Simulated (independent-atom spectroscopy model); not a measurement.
X-ray reflectivity of Pd / TiN / V / Si

Calculated: specular X-ray reflectivity by Parratt recursion with Névot-Croce roughness and Henke factors; no beam divergence or background; θ is the grazing angle of incidence, not 2θ. Photon energy 6930.3 eV; layers from the top.

```
layer  density (g/cm³)  thickness (nm)  roughness of its top (nm)
   Pd            10.89            10.5                       0.84
  TiN             4.62              49                       0.84
    V             5.78            12.3                       0.15
   Si             2.33       substrate                       0.54
```

```tsv
θ (°)	log₁₀ R
0.07	-0.01
0.09	-0.02
0.11	-0.02
0.13	-0.03
0.15	-0.03
0.17	-0.04
0.19	-0.04
0.21	-0.05
0.23	-0.05
0.25	-0.06
0.27	-0.06
0.29	-0.07
0.31	-0.08
0.33	-0.09
0.35	-0.10
0.37	-0.12
0.39	-0.13
0.41	-0.15
0.43	-0.18
0.45	-0.20
0.47	-0.25
0.49	-0.29
0.51	-0.35
0.53	-0.43
0.55	-0.51
0.57	-0.64
0.59	-0.77
0.61	-0.92
0.63	-1.19
0.65	-1.35
0.67	-1.56
0.69	-2.09
0.71	-1.99
0.73	-2.05
0.75	-2.27
0.77	-1.88
0.79	-1.84
0.81	-1.98
0.83	-1.84
0.85	-1.80
0.87	-1.93
0.89	-1.95
0.91	-1.95
0.93	-2.12
0.95	-2.21
0.97	-2.20
0.99	-2.44
1.01	-2.77
1.03	-2.65
1.05	-2.78
```

The reflectivity stays below one half from 0.51° on. Away from its ends the grid shows 4 minima deeper than 0.02 in log₁₀ R, and log₁₀ R is -2.8 at 1.05°. Above the critical angle this step would barely resolve the fastest fringes.
